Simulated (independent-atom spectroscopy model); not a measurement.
Model calculation of the refractive index n = 1 − δ + i β from Henke atomic scattering factors, independent atoms; the tables cover 30 eV to 30 keV.

The intended calculation: LiEu₂Ge₃, density 6.152 g/cm³, photon energy 2293.2 eV.

Task: This was typed. What does the program do?

```yaml
formula: LiEu2Ge3
density: 6.152   # g/cm3
photon_energy: 2.2932   # eV
```

Result: It refuses the input: photon energy outside the tables. The energy was typed in keV where eV is read. The sound input gives δ = 1.947e-04 and β = 5.781e-05.
